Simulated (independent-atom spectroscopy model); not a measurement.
Simulated: refractive index n = 1 − δ + i β from Henke atomic scattering factors, independent atoms; the tables cover 30 eV to 30 keV.

The intended calculation: NaMgSO₄F, density 2.805 g/cm³, photon energy 1486.7 eV.

Question: The run returned δ = 2.560e-01 and β = 4.010e-02. What was wrong with the input?

Answer: The density was typed in kg/m³, 1000 times too large, and δ and β scale with it. The sound input gives δ = 2.560e-04 and β = 4.010e-05. The typed input was:

```yaml
formula: NaMgSO4F
density: 2805   # g/cm3
photon_energy: 1486.7   # eV
```
